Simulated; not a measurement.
A distorted cell of SrHfO$_{3}$ (cubic perovskite):

```
CELL_PARAMETERS angstrom
      8.13648     0.00000     0.00000
      4.06824     4.06824     0.00000
      4.06824     0.00000     4.06824
ATOMIC_POSITIONS crystal
  Sr 0.75000 0.50000 0.50000
  Sr 0.25000 0.50000 0.50000
  Hf 0.00000 0.00000 0.00000
  Hf 0.50000 0.00000 0.00000
  O  0.76352 0.50000 0.97296
  O  0.23648 0.50000 0.02704
  O  0.25000 0.00000 0.00000
  O  0.75000 0.00000 0.00000
  O  0.73648 0.02704 0.50000
  O  0.26352 0.97296 0.50000
```

Level of theory: LDA (plane waves to 420 eV, PAW, scalar-relativistic). k mesh 8×8×8 (Γ-centred), Fermi-Dirac smearing 0.05 eV. Compression counts positive. Spin-orbit coupling is left out, though Hf is heavy. SrHfO3 is run without spin polarisation. SrHfO3 was relaxed with its symmetry unable to fall.

Problem. What forces act on the atoms (eV/Å, Cartesian)?

Solution. 
| atom | Fx | Fy | Fz |
|---|---|---|---|
| Sr1 | 0.000 | 0.000 | 0.000 |
| Sr2 | 0.000 | 0.000 | 0.000 |
| Hf3 | 0.000 | 0.000 | 0.000 |
| Hf4 | 0.000 | 0.000 | 0.000 |
| O5 | 0.000 | 0.000 | -0.209 |
| O6 | 0.000 | 0.000 | 0.209 |
| O7 | 0.000 | 0.000 | 0.000 |
| O8 | 0.000 | 0.000 | 0.000 |
| O9 | 0.000 | 0.209 | 0.000 |
| O10 | 0.000 | -0.209 | 0.000 |

Problem. Give the stress tensor in GPa and the pressure.

Solution. 
```
    0.0      0.0      0.0
    0.0     -0.4      0.0
    0.0      0.0     -0.4
```
The pressure, a third of the trace, is -0.3 GPa.

(For displaced atoms, the force is minus the slope of the energy, and its curvature is a force constant, which sets phonon frequencies.)
